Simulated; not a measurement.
**NbCd$_{3}$ under pressure**

Method: DFT PBEsol, scalar-relativistic, plane waves, PAW. Settings: 420 eV plane-wave cutoff, Γ-centred 10×10×10 mesh, Fermi-Dirac smearing of 0.15 eV. No spin polarisation. Phonons by linear response, acoustic sum rule imposed.

The cell, relaxed at this level:
```yaml
crystal:
  lattice:
    - [4.23370, 0.00000, 0.00000]
    - [0.00000, 4.23370, 0.00000]
    - [0.00000, 0.00000, 4.23370]
  atoms:
    - { symbol: Nb, position: [0.00000, 0.00000, 0.00000] }
    - { symbol: Cd, position: [0.00000, 0.50000, 0.50000] }
    - { symbol: Cd, position: [0.50000, 0.00000, 0.50000] }
    - { symbol: Cd, position: [0.50000, 0.50000, 0.00000] }
```

In a metal, frequencies and elastic constants depend on the k mesh and the smearing, soft modes and shear constants most.

Q: The cell is relaxed again at 8 and 25 GPa. How do volume, gap and optical modes at Γ (cm⁻¹, counted from the lowest optical one; a degenerate one stands once) change?

A:
```
          0 GPa  8 GPa  25 GPa
    V/V0  1.000  0.940   0.857
gap (eV)   0.00   0.00    0.00
  mode 1    108    123     147
  mode 4    128    141     162
  mode 7    190    216     257
```

Cost: 3 runs of about 3.9 core-minutes in all, on AMD EPYC 9R45 (Zen 5) (shared hosts).